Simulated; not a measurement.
### Question
Monolayer TiAs4Ge2 (MA2Z4 (octahedral core, outer Z over the far inner Z)-type, P-3m1 in the vacuum cell, 7 atoms) is relaxed with DFT-PBE with PAW potentials. What in-plane lattice and thickness result?

### Answer
a = 3.792 Å; 9.95 Å between the outermost nuclei.

Electronic character: metallic. Work function: 4.66 eV. Gap with spin–orbit coupling: none. Highest zone-centre frequency: 8.92 THz. Dynamical stability at Γ: no clearly imaginary mode.

The layer was typed in or built on a layer type; whether it exists free-standing was not checked. The cell was relaxed with PBE under the symmetry of its start. No spin polarisation was allowed. As this level gives no gap, phonon frequencies hold no LO–TO term and depend on the k-mesh and smearing (Fermi–Dirac, 0.1 eV here). Scalar-relativistic: spin–orbit coupling is off unless named, which matters more the heavier the elements.

Potentials: the later of the program's two PAW sets.
